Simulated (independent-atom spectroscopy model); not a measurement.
# X-ray reflectivity of Ga₂O₃ / MgF₂ / Ta / GaP / Si

Model calculation of the specular X-ray reflectivity by Parratt recursion with Névot-Croce roughness and Henke factors; no beam divergence or background; θ is the grazing angle of incidence, not 2θ. Photon energy 8047.8 eV; layers from the top.

```csv
layer,density (g/cm³),thickness (nm),roughness of its top (nm)
Ga₂O₃,5.76,25.9,0.53
MgF₂,3.03,19.2,0.64
Ta,14.37,35.1,0.87
GaP,3.98,2.8,0.5
Si,2.33,substrate,0.71
```

(θ (°), log₁₀ R): (0.060, 0.00), (0.070, 0.00), (0.080, 0.00), (0.090, -0.01), (0.100, -0.01), (0.110, -0.01), (0.120, -0.01), (0.130, -0.01), (0.140, -0.01), (0.150, -0.01), (0.160, -0.01), (0.170, -0.01), (0.180, -0.01), (0.190, -0.01), (0.200, -0.01), (0.210, -0.01), (0.220, -0.02), (0.230, -0.02), (0.240, -0.02), (0.250, -0.02), (0.260, -0.02), (0.270, -0.03), (0.280, -0.03), (0.290, -0.09), (0.300, -0.04), (0.310, -0.05), (0.320, -0.06), (0.330, -0.08), (0.340, -0.16), (0.350, -0.59), (0.360, -0.54), (0.370, -0.20), (0.380, -0.22), (0.390, -0.39), (0.400, -0.56), (0.410, -0.31), (0.420, -0.20), (0.430, -0.19), (0.440, -0.23), (0.450, -0.35), (0.460, -0.52), (0.470, -0.58), (0.480, -0.56), (0.490, -0.58), (0.500, -0.64), (0.510, -0.82), (0.520, -1.27), (0.530, -2.09), (0.540, -2.16), (0.550, -1.51)

The reflectivity stays below one half from 0.45° on. Away from its ends the grid shows 5 minima deeper than 0.02 in log₁₀ R, and log₁₀ R is -1.5 at 0.55°.
